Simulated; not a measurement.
FeO:
```xyz
2
Lattice="-1.4903 1.5393 2.2249 1.4903 -1.5393 2.2249 1.4903 1.5393 -2.2249" Properties=species:S:1:pos:R:3 pbc="T T T"
Fe     0.0000     0.0000     0.0000
O      0.0000     0.0000     2.2249
```
The run is spin-polarised; directions of the spins, atom by atom: ↑ 0.

Relaxed with HSE06.

**Question.** Give the Bader charges and basin volumes of the independent atoms, HSE06 (plane waves, PAW).

**Answer.** 

```tsv
atom	Bader charge (e)	Bader volume (Å³)
Fe1	+1.43	9.0
O2	-1.43	11.4
```

Space group Immm. The workflow started from an entry of the Crystallography Open Database (COD); the relaxed space group is not among those it files for this formula. It is not the phase usual at ambient conditions (space group No. 225). The cell is a distorted rocksalt cell within 0.15 Å of space group I4/mmm; its stresses are relaxed at the lower symmetry. Symmetry was held in the HSE06 relaxation; whether a distortion lowers the energy is not shown. Magnetic state: ferromagnetic, chosen from 4 collinear starts compared on coarse meshes with r²SCAN (ties went to the first, and starts can fall back to one state), not a proven ground state; real FeO orders antiferromagnetically at low temperature. Other orbital occupations within this spin state were not tried.

Potentials: the later of the program's two PAW sets.
